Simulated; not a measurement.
Calculated quadrupolar parameters for Li4Ga3Si3BrO12

The cell is a computed structure from the Materials Project (it need not be an observed phase), atoms as given.

```cif
data_Li4Ga3Si3BrO12
_symmetry_space_group_name_H-M 'P-43n'
_symmetry_Int_Tables_number 218
_cell_length_a 8.5544
_cell_length_b 8.5544
_cell_length_c 8.5544
_cell_angle_alpha 90.000
_cell_angle_beta 90.000
_cell_angle_gamma 90.000
loop_
_atom_site_label
_atom_site_type_symbol
_atom_site_symmetry_multiplicity
_atom_site_Wyckoff_symbol
_atom_site_fract_x
_atom_site_fract_y
_atom_site_fract_z
Li Li 8 e 0.3213 0.3213 0.6787
Ga Ga 6 c 0.0000 0.7500 0.5000
Si Si 6 d 0.0000 0.5000 0.2500
Br Br 2 a 0.0000 0.0000 0.0000
O O 24 i 0.9026 0.6271 0.6464
```

One atom of each set is listed.

Computed with an electronic-structure code: DFT, r2SCAN, plane waves and PAW, scalar-relativistic, 500 eV cutoff, Γ-centred 3×3×3 k-points, Fermi–Dirac smearing 0.02 eV.

Conventions: |V_zz| ≥ |V_yy| ≥ |V_xx|, η = (V_xx − V_yy)/V_zz, C_Q = eQV_zz/h.

⁷Li: I = 3/2, Q = -40.10 mb; ⁶⁹Ga: I = 3/2, Q = 171.0 mb; ⁸¹Br: I = 3/2, Q = 257.9 mb; ¹⁷O: I = 5/2, Q = -25.58 mb. Quadrupole moments are those of Pyykkö's year-2017 table.

| site | atoms | first shell | V_zz (10²¹ V/m²) | η | C_Q (MHz) |
| --- | --- | --- | --- | --- | --- |
| Li | 8 | 3 O at 1.98 Å, 1 Br at 2.65 Å; also 3 O at 3.25 Å | 0.059 | 0.00 | -0.057 |
| Ga | 6 | 4 O at 1.84 Å | -0.94 | 0.00 | -3.90 |
| Si | 6 | 4 O at 1.63 Å | 0.57 | 0.00 | – |
| Br | 2 | 4 Li at 2.65 Å | 0.00 | – | 0 |
| O | 24 | 1 Si at 1.63 Å, 1 Ga at 1.84 Å, 1 Li at 1.98 Å; also 1 Li at 3.25 Å | 6.85 | 0.89 | -4.24 |

An axis of threefold or higher order runs through Li, Ga and Si, so V_zz lies along it and η is zero. Br sits on a cubic site, where every gradient vanishes.

Si has no stable isotope with a ground-state quadrupole moment in the table, so no C_Q is given.

With these PAW files V_zz is typically within 2 to 3 % of all-electron values, but misses above 10 % occur on Li.

The run took 3.3 min of wall time (3.3 min of CPU time) and 2 GiB at its peak, on 1 thread of Arm Neoverse V1 (aarch64; 8 cores open to the job, memory cap 2.5 GiB, no GPU), a shared host with a load of 0.6 a core.
